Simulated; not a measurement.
CdSe (wurtzite, P6_3mc) at seven volumes, the unnamed program at the LDA level (PAW), shape and atoms relaxed at each. One row is withheld.

| V (Å³/atom) | P (GPa) | gap on the k-mesh (eV) |
|---|---|---|
| 24.669 | ? | ? |
| 25.483 | 4.13 | 0.59 |
| 26.296 | 1.90 | 0.53 |
| 27.109 | 0.01 | 0.46 |
| 27.922 | -1.58 | 0.40 |
| 28.736 | -2.93 | 0.34 |
| 29.549 | -4.06 | 0.28 |

Problem. Fit the shown pressures and predict the withheld one.

Solution. P = (3/2)B₀(x^(7/2) − x^(5/2))[1 + (3/4)(B′ − 4)(x − 1)] with x = (V₀/V)^(2/3). Least squares on the six rows gives V₀ = 27.114 Å³/atom, B₀ = 57.6 GPa, B′ = 4.64. At V = 24.669, x = 1.0650 and P = 6.78 GPa. The run itself gave 6.79 GPa.

Problem. Do the same for the gap.

Solution. A parabola in y = ln(V/V₀) gives E_g = 0.46 + (-2.1)y + (0)y² eV; at y = -0.0945 that is 0.66 eV. The run gave 0.66 eV.

The LDA relaxation kept the symmetry of its start; phonons on a q-mesh show no instability. Scalar-relativistic: spin–orbit coupling is off unless named, which matters more the heavier the elements.

Potentials: the later of the program's two PAW sets.
